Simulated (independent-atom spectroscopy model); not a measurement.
**X-ray reflectivity of TiN / ZrN / MoSe₂ / Si**

Calculated: specular X-ray reflectivity by Parratt recursion with Névot-Croce roughness and Henke factors; no beam divergence or background; θ is the grazing angle of incidence, not 2θ. Photon energy 8047.8 eV; layers from the top.

```csv
layer,density (g/cm³),thickness (nm),roughness of its top (nm)
TiN,4.57,28.5,0.39
ZrN,6.4,3.42,0.85
MoSe₂,5.93,2.53,0.84
Si,2.33,substrate,0.79
```

| θ (°) | log₁₀ R |
| --- | --- |
| 0.08 | -0.02 |
| 0.11 | -0.02 |
| 0.14 | -0.03 |
| 0.17 | -0.04 |
| 0.2 | -0.05 |
| 0.23 | -0.07 |
| 0.26 | -0.09 |
| 0.29 | -0.17 |
| 0.32 | -0.78 |
| 0.35 | -0.68 |
| 0.38 | -1.23 |
| 0.41 | -1.59 |
| 0.44 | -1.13 |
| 0.47 | -1.60 |
| 0.5 | -2.89 |
| 0.53 | -1.69 |
| 0.56 | -1.72 |
| 0.59 | -2.43 |
| 0.62 | -2.81 |
| 0.65 | -2.19 |
| 0.68 | -2.28 |
| 0.71 | -2.83 |
| 0.74 | -2.96 |
| 0.77 | -2.71 |
| 0.8 | -2.83 |
| 0.83 | -3.08 |
| 0.86 | -3.01 |
| 0.89 | -3.02 |
| 0.92 | -3.34 |
| 0.95 | -3.43 |
| 0.98 | -3.14 |
| 1.01 | -3.16 |
| 1.04 | -3.57 |
| 1.07 | -3.90 |
| 1.1 | -3.42 |
| 1.13 | -3.33 |
| 1.16 | -3.62 |
| 1.19 | -4.18 |
| 1.22 | -3.81 |
| 1.25 | -3.59 |
| 1.28 | -3.75 |
| 1.31 | -4.18 |
| 1.34 | -4.14 |
| 1.37 | -3.91 |
| 1.4 | -3.98 |
| 1.43 | -4.26 |
| 1.46 | -4.30 |
| 1.49 | -4.16 |
| 1.52 | -4.22 |
| 1.55 | -4.45 |

The reflectivity stays below one half from 0.32° on. Away from its ends the grid shows 11 minima deeper than 0.02 in log₁₀ R, and log₁₀ R is -4.5 at 1.55°.
